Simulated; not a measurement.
Input:

hypothetical Ir (diamond)

```cif
data_Ir2
_chemical_formula_sum 'Ir2'
_space_group_name_H-M_alt 'P 1'
_space_group_IT_number 1
_cell_length_a 3.93673
_cell_length_b 3.93673
_cell_length_c 3.93673
_cell_angle_alpha 60.000
_cell_angle_beta 60.000
_cell_angle_gamma 60.000
loop_
_space_group_symop_operation_xyz
  'x, y, z'
loop_
_atom_site_label
_atom_site_type_symbol
_atom_site_fract_x
_atom_site_fract_y
_atom_site_fract_z
_atom_site_occupancy
Ir1 Ir 0.75000 0.75000 0.75000 1
Ir2 Ir 0.50000 0.50000 0.50000 1
```

The volume is varied about the relaxed value V₀ at fixed cell shape. Symmetry pins the atoms to their sites.

Method: PBE (plane waves to 420 eV, PAW, scalar-relativistic). k mesh 14×14×14 (Γ-centred), Fermi-Dirac smearing 0.05 eV. E stands for the smeared free energy. Compression counts positive. Ir is run without spin polarisation. Ir was placed on the diamond prototype; in this space group it isn't among the measured cells at hand, so it is a hypothetical phase, unless it forms under other conditions; the measured ambient cells at hand have space group No. 225. Ir was relaxed with its symmetry unable to fall. Spin-orbit coupling is left out, though Ir is heavy. ΔE is measured from the relaxed starting cell.

The scan covers V/V₀ from 0.840 to 1.160 in 9 points.

### Question
What is ΔE at V/V₀ = 0.840?

### Answer
450 meV/atom.

### Question
What is ΔE at V/V₀ = 1.160?

### Answer
235 meV/atom.

### Question
What pressure does the cell carry at V/V₀ = 0.840?

### Answer
49.6 GPa.

(A scan under strain: stresses follow from slopes of the energy per volume, elastic moduli from its curvatures.)
